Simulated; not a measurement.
A starting guess for InPt$_{3}$:

```xyz
4
Lattice="3.9880 0.0000 0.0000 0.0000 3.9880 0.0000 0.0000 0.0000 3.9880" Properties=species:S:1:pos:R:3 pbc="T T T"
Pt     1.9940     1.9940     0.0000
Pt     0.0000     1.9940     1.9940
Pt     1.9940     0.0000     1.9940
In     0.0000     0.0000     0.0000
```

Problem. What pressure does DFT-r²SCAN with PAW potentials find here?

Solution. 4.6 GPa.

Problem. Cell and atoms are relaxed under the start's symmetry. What changes?

Solution. The volume grows by 2.0 % and the energy changes by -4 meV/atom; space group Pm-3m. Structure at the end of this first relaxation, on a coarse k-mesh:
```xyz
4
Lattice="4.0145 0.0000 0.0000 0.0000 4.0145 0.0000 0.0000 0.0000 4.0145" Properties=species:S:1:pos:R:3 pbc="T T T"
Pt     2.0072     2.0072     0.0000
Pt     0.0000     2.0072     2.0072
Pt     2.0072     0.0000     2.0072
In     0.0000     0.0000     0.0000
```

The workflow started from an entry of the Crystallography Open Database (COD). Its standing as an ambient phase is unchecked. Symmetry was held in the r²SCAN relaxation; its stability against distortions is not shown here. No spin polarisation was allowed. Spin–orbit coupling is left out wherever it is not named.

Potentials: the later of the program's two PAW sets.
